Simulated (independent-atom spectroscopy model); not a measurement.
Simulated: specular X-ray reflectivity by Parratt recursion with Névot-Croce roughness and Henke factors; no beam divergence or background; θ is the grazing angle of incidence, not 2θ. Photon energy 6930.3 eV (λ = 1.7890 Å).

Problem. A film of Si₃N₄ lies on Al₂O₃ (density 3.95 g/cm³, roughness 0.18 nm). What thickness, density and surface roughness give this curve?

```
θ (°)  log₁₀ R
 0.09    -0.01
 0.13    -0.01
 0.17    -0.01
 0.21    -0.02
 0.25    -0.03
 0.29    -0.08
 0.33    -0.19
 0.37    -1.80
 0.41    -1.40
 0.45    -1.56
 0.49    -2.49
 0.53    -2.15
 0.57    -2.09
 0.61    -2.67
 0.65    -3.01
 0.69    -2.59
 0.73    -2.76
 0.77    -3.55
 0.81    -3.31
 0.85    -3.04
 0.89    -3.35
 0.93    -4.29
 0.97    -3.65
 1.01    -3.47
 1.05    -3.87
 1.09    -4.97
 1.13    -3.98
 1.17    -3.86
 1.21    -4.36
 1.25    -5.55
 1.29    -4.31
 1.33    -4.22
 1.37    -4.79
 1.41    -5.80
 1.45    -4.62
 1.49    -4.56
 1.53    -5.15
 1.57    -5.80
 1.61    -4.90
 1.65    -4.87
 1.69    -5.42
 1.73    -5.79
 1.77    -5.16
 1.81    -5.15
 1.85    -5.61
 1.89    -5.81
 1.93    -5.40
 1.97    -5.39
 2.01    -5.75
 2.05    -5.87
```

Solution. The curve was made with thickness 31.8 nm, density 2.95 g/cm³ and roughness 0.92 nm. In a fit the fringe spacing fixes the thickness, the fringe contrast the density (the film is lighter than the substrate, whose critical angle can dominate), and the decay at high angle the roughness. Three successive clear minima on this grid, from 1.57° to 1.89°, give λ/(2Δsin θ) ≈ 32 nm without a refraction correction.
